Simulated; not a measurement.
EuIr₂:
```
EuIr2
1.0
    0.00000     3.80803     3.80803
    3.80803     0.00000     3.80803
    3.80803     3.80803     0.00000
Eu Ir
2 4
Cartesian
  1.90402   1.90402   1.90402
  0.00000   0.00000   0.00000
  2.85602   4.76004   2.85602
  4.76004   4.76004   4.76004
  4.76004   2.85602   2.85602
  2.85602   2.85602   4.76004
```
The run started spin-polarised and ended ferrimagnetic.

Relaxed with r²SCAN. Special points in fractions of this cell's reciprocal vectors: Γ (0.000, 0.000, 0.000); X (0.500, 0.000, 0.500); U (0.625, 0.250, 0.625); K (0.375, 0.375, 0.750); L (0.500, 0.500, 0.500); W (0.500, 0.250, 0.750).

Q: List the band energies nearest the Fermi level at these points for r²SCAN in a plane-wave PAW code.

A: In eV from the Fermi level; about four levels below and three above (degenerate sets whole), none deeper than 8.9 eV; points with the same levels are listed once.

```csv
k,below,above
Γ ↑,-0.26 -0.26 -0.14 -0.14 -0.14,0.05 0.05 0.05
X ↑,-0.13 -0.13 -0.06 -0.06,1.37 1.37 3.48 3.48
U ↑,-0.25 -0.21 -0.17 -0.10,0.18 0.43 1.29
L ↑,-0.31 -0.30 -0.21 -0.21,0.12 0.25 0.25
W ↑,-0.24 -0.24 -0.16 -0.16,0.48 0.48 1.53 1.53
Γ ↓,-0.85 -0.85 -0.85 -0.73 -0.73,0.39 0.39 1.25
X ↓,-0.66 -0.66 -0.65 -0.65,1.73 1.73 3.88 3.88
U ↓,-1.45 -1.09 -1.08 -0.47,0.00 1.18 2.24
L ↓,-0.88 -0.88 -0.43 -0.43,1.73 2.22 2.22 2.22
W ↓,-1.23 -1.23 -0.06 -0.06,1.50 1.50 3.76 3.76
```

Space group Fd-3m (cubic Laves (MgCu2 type)). The first step of the workflow began from a Materials Project structure, measured or hypothetical; the Crystallography Open Database copy checked does not list it. Its standing as an ambient phase is unchecked. The cell was relaxed with r²SCAN under the symmetry of its start; its stability against distortions is not shown here. Magnetic state: Eu moments parallel to each other, with small Ir moments opposed to them (ferrimagnetic), chosen from 3 collinear starts compared on coarse meshes (ties went to the first, and starts can fall back to one state), not a proven ground state. Caveat: open 4f shells can settle in a state that is not the lowest. Other orbital occupations within this spin state were not tried. No Hubbard U is applied. Scalar-relativistic: spin–orbit coupling is off unless named, which matters more the heavier the elements.

Potentials: the later of the program's two PAW sets.
